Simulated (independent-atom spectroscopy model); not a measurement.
Simulated: specular X-ray reflectivity by Parratt recursion with Névot-Croce roughness and Henke factors; no beam divergence or background; θ is the grazing angle of incidence, not 2θ. Photon energy 8047.8 eV (λ = 1.5406 Å).

Problem. A film of SiC lies on SrTiO₃ (density 5.12 g/cm³, roughness 0.91 nm). What thickness, density and surface roughness give this curve?

| θ (°) | log₁₀ R |
| --- | --- |
| 0.07 | 0.00 |
| 0.09 | -0.01 |
| 0.11 | -0.01 |
| 0.13 | -0.01 |
| 0.15 | -0.01 |
| 0.17 | -0.01 |
| 0.19 | -0.02 |
| 0.21 | -0.02 |
| 0.23 | -0.03 |
| 0.25 | -0.07 |
| 0.27 | -0.35 |
| 0.29 | -0.45 |
| 0.31 | -0.31 |
| 0.33 | -1.11 |
| 0.35 | -1.44 |
| 0.37 | -1.09 |
| 0.39 | -1.67 |
| 0.41 | -2.35 |
| 0.43 | -1.58 |
| 0.45 | -1.72 |
| 0.47 | -2.60 |
| 0.49 | -2.29 |
| 0.51 | -1.94 |
| 0.53 | -2.17 |
| 0.55 | -2.98 |
| 0.57 | -2.53 |
| 0.59 | -2.26 |
| 0.61 | -2.48 |
| 0.63 | -3.16 |
| 0.65 | -2.82 |
| 0.67 | -2.54 |
| 0.69 | -2.70 |
| 0.71 | -3.27 |
| 0.73 | -3.12 |
| 0.75 | -2.80 |
| 0.77 | -2.88 |
| 0.79 | -3.33 |
| 0.81 | -3.41 |
| 0.83 | -3.05 |
| 0.85 | -3.05 |

Solution. The curve was made with thickness 49.5 nm, density 3.04 g/cm³ and roughness 0.12 nm. In a fit the fringe spacing fixes the thickness, the fringe contrast the density (the film is lighter than the substrate, whose critical angle can dominate), and the decay at high angle the roughness. Three successive clear minima on this grid, from 0.63° to 0.81°, give λ/(2Δsin θ) ≈ 49 nm without a refraction correction.
